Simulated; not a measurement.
Zn3GaNO3 in space group P3m1 (No. 156; Pearson symbol hP8), the unnamed program at the PBEsol level (PAW), all energies at zero smearing, with the estimated change up to a 700 eV cutoff added, with one set of potentials and settings (totals compare only within such a set). Cell of 8 atoms (1 Ga, 1 N, 3 Zn, 3 O): -15648.126 eV.

| element | reference phase | E (eV/atom) |
|---|---|---|
| Ga | Cmce, 4 atoms in the cell | -3743.2073 |
| N | Pa-3, 8 atoms in the cell | -378.4910 |
| Zn | P6_3/mmc, 2 atoms in the cell | -3280.9105 |
| O | C2/m, 4 atoms in the cell, spin-polarised | -558.3609 |

Formation energy per atom, worked out: (-15648.126 − 1×(-3743.2073) − 1×(-378.4910) − 3×(-3280.9105) − 3×(-558.3609))/8 = -1.077 eV/atom (-104 kJ per mol of atoms), at 0 K, without zero-point energy or fitted corrections.

The start of the workflow was typed in or built on a structure type; neither database checked (COD, Materials Project) lists it. Whether it is the stable phase at ambient conditions was not checked. Symmetry was held in the PBEsol relaxation; of distortions, only those at the zone centre were tested. The references are the lowest solids computed at this level, not always the standard phases (solids in place of the gases).

Potentials: the earlier of the program's two PAW sets. The files were generated under PBE; for other functionals the program regenerates the frozen cores, and for LDA and PBEsol the local potential too.
